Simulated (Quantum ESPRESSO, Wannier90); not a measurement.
**Tight-binding from DFT: SnS₂ monolayer**

```xyz
3
Lattice="3.6758 0.0000 0.0000 -1.8379 3.1834 0.0000 0.0000 0.0000 16.9220" Properties=species:S:1:pos:R:3 pbc="T T F"
Sn     1.8379    -1.0611     0.0002
S      0.0000     0.0000    -1.4610
S     -1.8379     1.0611     1.4610
```

Materials Project entry mp-9984; symmetrised, unrelaxed at this level. Method: PBEsol plane waves in Quantum ESPRESSO 7.5 (PseudoDojo norm-conserving files, 58 Ry, no spin polarisation, no spin-orbit coupling), Bloch states on a 12×12×1 mesh through Γ, Wannier90 4.0.1. Density: 12×12×1 mesh, cold smearing 0.01 Ry. The layer is cut from the bulk entry, unrelaxed, and repeats every 16.9 Å along c. Spin-orbit coupling is left out although heavy elements are present.

A tight-binding model is made by disentanglement and projection with no localisation steps (num_iter = 0), so the 12 orbitals stay atom-like: hydrogen-like Sn: s;p; S: s;p, axes along x, y, z; frozen window up to 3.05 eV relative to the valence-band maximum. It follows pw.x to 0.6 meV rms for states up to 2.6 eV relative to the valence-band maximum. Matrix elements depend on this choice of orbitals and windows.

The 20 largest hoppings ⟨m,0|H|n,R⟩ between different sites (one of each Hermitian pair; signs follow the real orbitals' lobes; the list may end inside a set of equal values):

| m | n | R | distance of the centres (Å) | t (eV) |
|---|---|---|---|---|
| Sn1 py | S3 py | 1 0 0 | 2.65 | 1.630 |
| S2 py | Sn1 py | 0 1 0 | 2.65 | 1.629 |
| Sn1 pz | S3 py | 1 0 0 | 2.65 | 1.572 |
| S2 py | Sn1 pz | 0 1 0 | 2.65 | 1.572 |
| Sn1 s | S3 py | 1 0 0 | 2.65 | 1.551 |
| S2 py | Sn1 s | 0 1 0 | 2.65 | -1.550 |
| Sn1 py | S3 pz | 1 0 0 | 2.59 | 1.501 |
| S2 pz | Sn1 py | 0 1 0 | 2.59 | 1.500 |
| Sn1 py | S3 s | 1 0 0 | 2.57 | -1.463 |
| S2 s | Sn1 py | 0 1 0 | 2.57 | 1.463 |
| Sn1 pz | S3 px | 1 -1 0 | 2.63 | 1.361 |
| S3 px | Sn1 pz | 0 1 0 | 2.63 | -1.361 |
| S2 px | Sn1 pz | 0 0 0 | 2.63 | 1.361 |
| Sn1 pz | S2 px | 1 0 0 | 2.63 | -1.361 |
| S3 px | Sn1 s | 0 1 0 | 2.63 | -1.343 |
| Sn1 s | S3 px | 1 -1 0 | 2.63 | 1.343 |
| S2 px | Sn1 s | 0 0 0 | 2.63 | -1.342 |
| Sn1 s | S2 px | 1 0 0 | 2.63 | 1.342 |
| Sn1 px | S3 pz | 1 -1 0 | 2.59 | 1.300 |
| S3 pz | Sn1 px | 0 1 0 | 2.59 | -1.300 |
